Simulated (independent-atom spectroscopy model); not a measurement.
Simulated: specular X-ray reflectivity by Parratt recursion with Névot-Croce roughness and Henke factors; no beam divergence or background; θ is the grazing angle of incidence, not 2θ. Photon energy 10000 eV (λ = 1.2398 Å).

Question: A film of Au lies on GaN (density 6.15 g/cm³, roughness 0.89 nm). What thickness, density and surface roughness give this curve?

(θ (°), log₁₀ R): (0.070, -0.01), (0.090, -0.02), (0.110, -0.02), (0.130, -0.02), (0.150, -0.03), (0.170, -0.03), (0.190, -0.04), (0.210, -0.04), (0.230, -0.05), (0.250, -0.05), (0.270, -0.06), (0.290, -0.07), (0.310, -0.08), (0.330, -0.09), (0.350, -0.11), (0.370, -0.14), (0.390, -0.20), (0.410, -0.35), (0.430, -0.58), (0.450, -0.90), (0.470, -0.92), (0.490, -1.24), (0.510, -1.31), (0.530, -1.29), (0.550, -1.69), (0.570, -1.68), (0.590, -1.57), (0.610, -1.89), (0.630, -2.14), (0.650, -1.89), (0.670, -1.97), (0.690, -2.40), (0.710, -2.39), (0.730, -2.17), (0.750, -2.32), (0.770, -2.76), (0.790, -2.67), (0.810, -2.47), (0.830, -2.61), (0.850, -3.04), (0.870, -3.00), (0.890, -2.77), (0.910, -2.86), (0.930, -3.26), (0.950, -3.35), (0.970, -3.09), (0.990, -3.10), (1.010, -3.43), (1.030, -3.69), (1.050, -3.43), (1.070, -3.36), (1.090, -3.59), (1.110, -3.96), (1.130, -3.81), (1.150, -3.65), (1.170, -3.76), (1.190, -4.12), (1.210, -4.20), (1.230, -3.98), (1.250, -3.98)

Answer: The curve was made with thickness 37.8 nm, density 16.57 g/cm³ and roughness 0.73 nm. In a fit the fringe spacing fixes the thickness, the fringe contrast, and the critical angle where the film's is the higher one, the density, and the decay at high angle the roughness. Three successive clear minima on this grid, from 1.03° to 1.21°, give λ/(2Δsin θ) ≈ 39 nm without a refraction correction.
